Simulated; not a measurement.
**SrCuSi under strains and displacements**

Level of theory: DFT PBE, scalar-relativistic, plane waves, PAW.

Cutoff 420 eV; k points 12×12×10 on the computed 3-atom cell (Γ-centred); Gaussian smearing, width 0.10 eV; no spin polarisation.

Reference cell:

```xyz
3
Lattice="4.0896 0.0000 0.0000 -2.0448 3.5417 0.0000 0.0000 0.0000 4.6679" Properties=species:S:1:pos:R:3 pbc="T T T"
Sr    0.0000    0.0000    0.0000
Si    2.0448    1.1806    2.3339
Cu    0.0000    2.3611    2.3339
```

Each variant moves atoms of this cell by the vectors given, if any (Å), and then applies a symmetric strain (tensor components, Cartesian axes). The reference cell isn't relaxed at this level. Energies are per atom at zero smearing, counted from the lowest variant. Pressure is positive in compression.

1. strain (xx yy zz yz xz xy, %) 0.03 0.03 -1.47 0.00 0.00 0.00; moves: Sr1 (0.000, 0.000, -0.030); Si2 (0.000, 0.000, -0.011); Cu3 (0.000, 0.000, 0.041)
2. strain (xx yy zz yz xz xy, %) -6.74 -6.74 2.25 0.00 0.00 0.00
3. strain (xx yy zz yz xz xy, %) -1.70 -1.70 1.30 0.00 0.00 0.00
4. strain (xx yy zz yz xz xy, %) 2.72 2.72 1.22 0.00 0.00 0.00

| result | ΔE (meV/atom) | P (GPa) | largest force (eV/Å) |
| --- | --- | --- | --- |
| A | 4.9 | 2.65 | 0.00 |
| B | 0.0 | 1.71 | 0.18 |
| C | 135.0 | 12.05 | 0.00 |
| D | 6.2 | -2.75 | 0.00 |

(1) Which variant gave which result?

## Answers

(1) A is 3, B is 1, C is 2, D is 4. The pressure falls as the cell grows: from the smallest volume to the largest the variants are 2, 3, 1, 4.

Cost: 4 timed runs behind this (PBE single point; inputs of 3 atoms) took 17 to 26 s of wall time each, on one thread (processor not recorded). Launch command: `dft run input.yaml --threads 1 --pin off --max-ram 1331MiB --backend cpu --events-out ev --progress --plain --runs-dir out`. The program was a development build.
